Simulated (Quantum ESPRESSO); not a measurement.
Field gradients of KH₃F₄ from PBE PAW (JTH datasets; density from pw.x of a modified build of Quantum ESPRESSO, gradients reconstructed from it by a script). The input of pw.x:

```
&CONTROL
  calculation = 'scf'
  prefix = 'x'
  pseudo_dir = './pseudo'
  outdir = './out'
  tprnfor = .true.
/
&SYSTEM
  ibrav = 0
  nat = 16
  ntyp = 3
  ecutwfc = 60
  ecutrho = 240
  occupations = 'fixed'
  nbnd = 44
/
&ELECTRONS
  conv_thr = 1e-11
/
ATOMIC_SPECIES
K 39.098 K.GGA_PBE-JTH.UPF
H 1.008 H.GGA_PBE-JTH.UPF
F 18.998 F.GGA_PBE-JTH.UPF
CELL_PARAMETERS angstrom
    3.701610088810     2.137125581209     3.815933000000
   -3.701610088810     2.137125581209     3.815933000000
    0.000000000000    -4.274251162419     3.815933000000
ATOMIC_POSITIONS crystal
K      0.000000000000     0.000000000000     0.000000000000
K      0.500000000000     0.500000000000     0.500000000000
H      0.440305000000     0.250000000000     0.059695000000
H      0.559695000000     0.750000000000     0.940305000000
H      0.059695000000     0.440305000000     0.250000000000
H      0.940305000000     0.559695000000     0.750000000000
H      0.250000000000     0.059695000000     0.440305000000
H      0.750000000000     0.940305000000     0.559695000000
F      0.750000000000     0.078796054538     0.421203945462
F      0.250000000000     0.921203945462     0.578796054538
F      0.421203945462     0.750000000000     0.078796054538
F      0.578796054538     0.250000000000     0.921203945462
F      0.078796054538     0.421203945462     0.750000000000
F      0.921203945462     0.578796054538     0.250000000000
F      0.250000000000     0.250000000000     0.250000000000
F      0.750000000000     0.750000000000     0.750000000000
K_POINTS automatic
4 4 4 0 0 0
```
The cell was made here from a computed Materials Project entry: F9 and its equivalents moved by 0.04 Å along (-0.50, 0.87, 0.00), space group kept. The parent is KH3F4 in R-3c; whether this form has been observed was not checked. Stability against distortions was not tested.

Vzz is the sum of three terms, each taken along its main axis: the smooth valence density, the ions (nucleus and frozen core) with the augmentation charges of all other spheres, and the all-electron minus smooth density in the atom's own sphere. The split hangs on the datasets.  Cores are frozen. Against all-electron runs on small test molecules, this scheme's |Vzz| missed by +10 % on K, −3 to +1 % on H, −6 to +4 % (−29 % in KF) on F.

```tsv
site	smooth valence density	ions and other spheres	own sphere	Vzz (a.u.)
K (atoms 1, 2)	0.011	0.000	___	___
H (atoms 3, 4, 5, 6, 7, 8)	-1.962	2.147	___	___
F1 (atoms 9, 10, 11, 12, 13, 14)	0.024	0.310	___	___
F2 (atoms 15, 16)	0.009	-0.147	___	___
```

Problem. Fill in the missing entries.

Solution. 
- K (atoms 1, 2), own sphere: 0.141
- K (atoms 1, 2), Vzz (a.u.): 0.152
- H (atoms 3, 4, 5, 6, 7, 8), own sphere: -0.006
- H (atoms 3, 4, 5, 6, 7, 8), Vzz (a.u.): 0.179
- F1 (atoms 9, 10, 11, 12, 13, 14), own sphere: 1.607
- F1 (atoms 9, 10, 11, 12, 13, 14), Vzz (a.u.): 1.941
- F2 (atoms 15, 16), own sphere: -0.665
- F2 (atoms 15, 16), Vzz (a.u.): -0.803
